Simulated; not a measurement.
InAs (zinc blende), relaxed with PBEsol (plane waves, PAW): a = b = c = 6.087 Å, α = β = γ = 90.00°.

| Quantity | Result |
|---|---|
| ΔH_f (eV/atom) | -0.20 |
| B₀ by P(V) fit (GPa) | 55.6 |

Problem. The same phase is relaxed and computed with PBE in the same code. What are the cell and these values now?

Solution. a = 6.187 Å, b = 6.187 Å, c = 6.187 Å, α = 90.00°, β = 90.00°, γ = 90.00°.

- ΔH_f (eV/atom): -0.24
- B₀ by P(V) fit (GPa): 48.4

All cells were relaxed under the symmetry of their starts (and spin orders); stability against distortions was not tested throughout. Spin–orbit coupling is left out wherever it is not named.

Potentials: the earlier of the program's two PAW sets. The files were generated under PBE; for other functionals the program regenerates the frozen cores, and for LDA and PBEsol the local potential too.

The program is a plane-wave DFT code.

Formation energies count from the lowest solids of the elements computed at the same level, not from gases.
